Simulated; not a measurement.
An input:

Input:
```yaml
crystal:
  lattice:
    - [0.0, 2.6520679639, 2.6520679639]
    - [2.6520679639, 0.0, 2.6520679639]
    - [2.6520679639, 2.6520679639, 0.0]
  atoms:
    - { symbol: As, position: [0.0, 0.0, 0.0] }
    - { symbol: Ga, position: [0.5, 0.5, 0.5] }
kpoints:
  mp_grid: { grid: [10, 10, 10] }
  band_path:
    path:
      - [[0.0, 0.0, 0.0], [0.5, 0.0, 0.5], [0.625, 0.25, 0.625]]  # Γ-X-U
      - [[0.375, 0.375, 0.75], [0.0, 0.0, 0.0], [0.5, 0.5, 0.5], [0.5, 0.25, 0.75], [0.5, 0.0, 0.5]]  # K-Γ-L-W-X
    npoints: 12
basis: { xc_grid: 2 }
hamiltonian:
  xc: pbesol
  pseudopotentials: { paw: { folder: ./paw }, kind: paw_fr }
magnetization: { noncollinear: true, spin_orbit: true }
scf:
  n_extra_bands: 12
  convergence: { dr2_threshold: 0.0000000001 }
  occupations: { method: gaussian, width: 0.05 }
output: { eigenvalues: true }
```

### Question
How many symmetry operations and irreducible k-points will the run report?

### Answer
48 operations, 47 of 1000 k-points.

### Question
With a cutoff of 420 eV, how many plane waves at Γ?

### Answer
725.

It took about 25 core-seconds (a rough figure) on shared server cores.

Space group Fm-3m (rock salt). The start of the workflow was typed in or built on a structure type; neither database checked (COD, Materials Project) lists it. It is not the phase usual at ambient conditions (space group No. 216). Symmetry was held in the PBEsol relaxation; of distortions, only those at the zone centre were tested.

Potentials: the earlier of the program's two PAW sets. The files were generated under PBE; for other functionals the program regenerates the frozen cores, and for LDA and PBEsol the local potential too.

The program is a plane-wave DFT code.
